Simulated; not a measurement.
InAgSe2 (chalcopyrite)

```
CELL_PARAMETERS angstrom
     -3.03027     3.03027     5.94299
      3.03027    -3.03027     5.94299
      3.03027     3.03027    -5.94299
ATOMIC_POSITIONS crystal
  Ag 0.75000 0.25000 0.50000
  Ag 0.00000 0.00000 0.00000
  In 0.25000 0.75000 0.50000
  In 0.50000 0.50000 0.00000
  Se 0.12469 0.12500 0.49969
  Se 0.62531 0.62500 0.50031
  Se 0.37500 0.87531 0.00031
  Se 0.87500 0.37469 0.99969
```

This relaxed cell (volume V₀) is scaled evenly in all directions, its shape held. The atoms relax within the cell's symmetry.

Level of theory: PBEsol (plane waves to 420 eV, PAW, scalar-relativistic). k mesh 8×8×8 (Γ-centred), Fermi-Dirac smearing 0.05 eV. Energies are smeared free energies. With the shape held, the modulus is that of even scaling; a crystal free to change shape is softer. InAgSe2 was relaxed with its symmetry unable to fall. Relaxed InAgSe2 has the space group of a phase filed in the COD or a table of measured cells, and wasn't matched to it further. ΔE is measured from the relaxed starting cell.

```tsv
V (Å³/atom)	ΔE (meV/atom)
22.920	166.7
24.012	85.5
25.103	34.8
26.194	8.0
27.286	0.0
28.377	6.8
29.469	25.3
30.560	52.8
31.652	87.3
```

### Question
What is the fitted pressure derivative B₀′?

### Answer
5.0.

### Question
What bulk modulus at fixed cell shape B₀ follows from a third-order Birch-Murnaghan fit?

### Answer
53.9 GPa. Check by three points about V = 27.286 Å³/atom, step 1.091: d²E/dV² ≈ (8.0 − 2·0.0 + 6.8) meV / 1.091² = 0.0124 eV/Å⁶, and V·d²E/dV² × 160.2 = 54.3 GPa.

(Under strain, the slope of the energy per volume gives the stress and its curvature an elastic modulus.)
